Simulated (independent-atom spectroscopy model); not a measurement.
**X-ray reflectivity of CdTe / SiC**

Simulated: specular X-ray reflectivity by Parratt recursion with Névot-Croce roughness and Henke factors; no beam divergence or background; θ is the grazing angle of incidence, not 2θ. Photon energy 10000 eV; layers from the top.

| layer | density (g/cm³) | thickness (nm) | roughness of its top (nm) |
| --- | --- | --- | --- |
| CdTe | 5.16 | 28.5 | 0.87 |
| SiC | 3.21 | substrate | 0.66 |

(θ (°), log₁₀ R): (0.080, -0.02), (0.110, -0.04), (0.140, -0.05), (0.170, -0.07), (0.200, -0.10), (0.230, -0.20), (0.260, -0.69), (0.290, -1.10), (0.320, -1.31), (0.350, -1.88), (0.380, -1.79), (0.410, -1.94), (0.440, -2.44), (0.470, -2.46), (0.500, -2.38), (0.530, -2.69), (0.560, -3.12), (0.590, -2.92), (0.620, -2.92), (0.650, -3.31), (0.680, -3.63), (0.710, -3.37), (0.740, -3.41), (0.770, -3.85), (0.800, -4.12), (0.830, -3.82), (0.860, -3.87), (0.890, -4.34), (0.920, -4.61), (0.950, -4.26), (0.980, -4.30), (1.010, -4.80), (1.040, -5.12), (1.070, -4.71), (1.100, -4.73), (1.130, -5.24), (1.160, -5.68), (1.190, -5.16), (1.220, -5.15), (1.250, -5.65), (1.280, -6.31), (1.310, -5.63), (1.340, -5.58), (1.370, -6.06), (1.400, -7.04), (1.430, -6.12), (1.460, -6.01), (1.490, -6.45), (1.520, -7.99), (1.550, -6.63), (1.580, -6.45), (1.610, -6.83)

The reflectivity stays below one half from 0.26° on. Away from its ends the grid shows 11 minima deeper than 0.02 in log₁₀ R, and log₁₀ R is -6.8 at 1.61°.
